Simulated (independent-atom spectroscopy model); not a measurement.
## X-ray reflectivity of V / IrO₂ / SiO₂

Calculated: specular X-ray reflectivity by Parratt recursion with Névot-Croce roughness and Henke factors; no beam divergence or background; θ is the grazing angle of incidence, not 2θ. Photon energy 8047.8 eV; layers from the top.

```
layer  density (g/cm³)  thickness (nm)  roughness of its top (nm)
    V             5.52            2.36                       0.79
 IrO₂            10.56            7.79                       0.77
 SiO₂              2.2       substrate                       0.29
```

| θ (°) | log₁₀ R |
| --- | --- |
| 0.1 | -0.02 |
| 0.15 | -0.03 |
| 0.2 | -0.05 |
| 0.25 | -0.08 |
| 0.3 | -0.12 |
| 0.35 | -0.19 |
| 0.4 | -0.31 |
| 0.45 | -0.52 |
| 0.5 | -0.86 |
| 0.55 | -1.41 |
| 0.6 | -2.35 |
| 0.65 | -3.12 |
| 0.7 | -2.40 |
| 0.75 | -2.25 |
| 0.8 | -2.32 |
| 0.85 | -2.51 |
| 0.9 | -2.78 |
| 0.95 | -3.02 |
| 1 | -3.09 |
| 1.05 | -3.06 |
| 1.1 | -3.07 |
| 1.15 | -3.16 |
| 1.2 | -3.35 |
| 1.25 | -3.63 |
| 1.3 | -3.90 |
| 1.35 | -3.91 |
| 1.4 | -3.76 |
| 1.45 | -3.64 |
| 1.5 | -3.61 |
| 1.55 | -3.66 |
| 1.6 | -3.79 |
| 1.65 | -3.99 |
| 1.7 | -4.24 |
| 1.75 | -4.45 |
| 1.8 | -4.48 |
| 1.85 | -4.40 |
| 1.9 | -4.33 |
| 1.95 | -4.31 |
| 2 | -4.35 |
| 2.05 | -4.44 |
| 2.1 | -4.55 |
| 2.15 | -4.68 |
| 2.2 | -4.78 |
| 2.25 | -4.84 |
| 2.3 | -4.87 |
| 2.35 | -4.89 |
| 2.4 | -4.92 |
| 2.45 | -4.96 |
| 2.5 | -5.02 |
| 2.55 | -5.08 |
| 2.6 | -5.15 |
| 2.65 | -5.20 |
| 2.7 | -5.26 |
| 2.75 | -5.30 |
| 2.8 | -5.35 |
| 2.85 | -5.40 |
| 2.9 | -5.46 |
| 2.95 | -5.51 |
| 3 | -5.56 |
| 3.05 | -5.61 |

The reflectivity stays below one half from 0.4° on. Away from its ends the grid shows 4 minima deeper than 0.02 in log₁₀ R, and log₁₀ R is -5.6 at 3.05°.
